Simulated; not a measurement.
CsCl (rock salt, Fm-3m), plane-wave PAW LDA: ε∞ = 2.64, cell volume 76.43 Å³. Infrared-active transverse modes:

| ω_TO (cm⁻¹) | oscillator strength S_xx (e²/amu) |
|---|---|
| 113.7 | 0.05684 |

Task: Compute the static dielectric constant.

Result: Each mode adds (4.921e7/V) S/ω²: 2.83. So ε0 = 5.47.

Task: What LO frequency does the Lyddane–Sachs–Teller relation give?

Result: ω_LO = ω_TO √(ε0/ε∞) = 164 cm⁻¹.

The first step of the workflow began from a Materials Project structure, measured or hypothetical; the Crystallography Open Database files this formula in space group No. 225, but the cells were not matched. It is not the phase usual at ambient conditions (space group No. 221). The cell was relaxed with LDA under the symmetry of its start; whether a distortion lowers the energy is not shown. Spin–orbit coupling is left out wherever it is not named.

Potentials: the earlier of the program's two PAW sets. The files were generated under PBE; for other functionals the program regenerates the frozen cores, and for LDA and PBEsol the local potential too.
